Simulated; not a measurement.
SiS$_{2}$:
```cif
data_S4Si2
_chemical_formula_sum 'S4 Si2'
_space_group_name_H-M_alt 'P 1'
_space_group_IT_number 1
_cell_length_a 6.21076
_cell_length_b 6.21076
_cell_length_c 6.21076
_cell_angle_alpha 127.006
_cell_angle_beta 78.082
_cell_angle_gamma 127.201
loop_
_space_group_symop_operation_xyz
  'x, y, z'
loop_
_atom_site_label
_atom_site_type_symbol
_atom_site_fract_x
_atom_site_fract_y
_atom_site_fract_z
_atom_site_occupancy
S1 S 0.88257 0.79015 0.67273 1
S2 S 0.38257 0.70985 0.09242 1
S3 S 0.61743 0.29015 0.90758 1
S4 S 0.11743 0.20985 0.32727 1
Si1 Si 0.75000 0.75000 0.00000 1
Si2 Si 0.25000 0.25000 0.00000 1
```

Relaxed with r²SCAN+D4.

Decompose the optical modes at the zone centre into irreducible representations, and say which are infrared and Raman allowed.

Point group mmm: Γ_opt = 2Ag + Au + 3B1g + B1u + 2B2g + 2B2u + 2B3g + 2B3u. Infrared: B1u, B2u, B3u. Raman: Ag, B1g, B2g, B3g.

Assign frequencies (DFPT, r²SCAN+D4 in a plane-wave PAW code; without the LO–TO term).

B1g 77, Ag 143, B3g 178, B2g 186, B3u 188, B2u 194, B1g 349, Au 369, B2g 432, Ag 435, B3g 437, B1u 469, B2u 583, B3u 587, B1g 625 cm⁻¹.

Subscripts of B labels follow the axes of the standard setting.

Space group Ibam. The r²SCAN+D4 relaxation kept the symmetry of its start; of distortions, only those at the zone centre were tested.

Potentials: the later of the program's two PAW sets.
